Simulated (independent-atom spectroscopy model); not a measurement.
Rb₂WS₄: electron backscattering and penetration

Material: Rb₂WS₄, density 3.678 g/cm³ (from a DFT-relaxed cell). Simulated by single-scattering Monte Carlo in a thick homogeneous target (6000 tracks per energy, so values carry statistical noise): Dirac partial-wave elastic cross sections of free atoms and continuous slowing down by the Joy-Luo formula, without straggling or secondary electrons. Tracks are followed down to 3 % of the beam energy or 100 eV, whichever is larger.

Beam tilt 70° from the normal.

```csv
beam (keV),backscatter coefficient,mean exit energy / beam energy,depth holding 99 % of tracks (nm),median deposition depth (nm),radius holding 90 % of exits (nm)
3,0.58,0.78,110,24,73
10,0.60,0.82,740,170,430
30,0.62,0.84,4400,1100,2500
```

Run: 0.66 s of CPU time on 1 thread of Intel(R) Xeon(R) Processor @ 2.60GHz (shared host), peak memory 0.87 GiB.
